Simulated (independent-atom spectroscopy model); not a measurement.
## X-ray reflectivity of SrTiO₃ / MgO

Calculated: specular X-ray reflectivity by Parratt recursion with Névot-Croce roughness and Henke factors; no beam divergence or background; θ is the grazing angle of incidence, not 2θ. Photon energy 6930.3 eV; layers from the top.

| layer | density (g/cm³) | thickness (nm) | roughness of its top (nm) |
| --- | --- | --- | --- |
| SrTiO₃ | 4.41 | 35.6 | 0.41 |
| MgO | 3.58 | substrate | 0.33 |

(θ (°), log₁₀ R): (0.080, -0.01), (0.110, -0.02), (0.140, -0.02), (0.170, -0.03), (0.200, -0.04), (0.230, -0.05), (0.260, -0.06), (0.290, -0.08), (0.320, -0.15), (0.350, -0.45), (0.380, -0.91), (0.410, -1.04), (0.440, -1.40), (0.470, -1.52), (0.500, -1.57), (0.530, -1.80), (0.560, -2.01), (0.590, -2.00), (0.620, -2.06), (0.650, -2.27), (0.680, -2.43), (0.710, -2.41), (0.740, -2.43), (0.770, -2.59), (0.800, -2.77), (0.830, -2.77), (0.860, -2.74), (0.890, -2.84), (0.920, -3.04), (0.950, -3.10), (0.980, -3.04), (1.010, -3.07), (1.040, -3.23), (1.070, -3.38), (1.100, -3.35), (1.130, -3.30), (1.160, -3.39), (1.190, -3.57), (1.220, -3.64), (1.250, -3.57), (1.280, -3.56), (1.310, -3.69), (1.340, -3.86), (1.370, -3.85), (1.400, -3.78), (1.430, -3.82), (1.460, -3.98), (1.490, -4.10), (1.520, -4.04), (1.550, -3.99), (1.580, -4.07), (1.610, -4.25), (1.640, -4.31), (1.670, -4.22), (1.700, -4.20), (1.730, -4.32), (1.760, -4.49), (1.790, -4.49), (1.820, -4.39), (1.850, -4.41)

The reflectivity stays below one half from 0.35° on. Away from its ends the grid shows 9 minima deeper than 0.02 in log₁₀ R, and log₁₀ R is -4.4 at 1.85°.
